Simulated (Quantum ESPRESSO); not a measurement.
**Electric field gradients in NaBH4**

```yaml
crystal:
  lattice:
    - [0.00000, 3.01913, 3.01913]
    - [3.01913, 0.00000, 3.01913]
    - [3.01913, 3.01913, 0.00000]
  atoms:
    - { symbol: Na, position: [0.00000, 0.00000, 0.00000] }
    - { symbol: B, position: [0.50000, 0.50000, 0.50000] }
    - { symbol: H, position: [0.61633, 0.15101, 0.61633] }
    - { symbol: H, position: [0.61633, 0.61633, 0.61633] }
    - { symbol: H, position: [0.15101, 0.61633, 0.61633] }
    - { symbol: H, position: [0.61633, 0.61633, 0.15101] }
```
The geometry is a computed Materials Project entry, not a measured one. It is NaBH4 in F-43m; whether this form has been observed was not checked. Stability against distortions was not tested.

Convention: |Vzz| is the largest principal value, η_Q = (Vxx − Vyy)/Vzz, |C_Q| = |eQVzz/h|. Cores are frozen. Against all-electron runs on small test molecules, this scheme's |Vzz| missed by −3 to +1 % on H.

Quadrupole moments taken as inputs (sizes, barn, from the tables of PySCF and pymatgen): ²³Na 0.104, ¹¹B 0.0406, ²H 0.00286.

Problem. What do the calculations give at each independent site (field gradients by PBE PAW (JTH datasets; density from pw.x of a modified build of Quantum ESPRESSO, gradients reconstructed from it by a script), 30 Ha, k-mesh 7×7×7 through Γ)?

Solution. 
```tsv
site	site symmetry	Vzz (10²¹ V/m²)	η_Q	∣C_Q∣ (MHz)
Na (atom 1)	-43m	0	–	0 (²³Na)
B (atom 2)	-43m	0	–	0 (¹¹B)
H (atoms 3, 4, 5, 6)	3m	1.79	0.00	0.12 (²H)
```
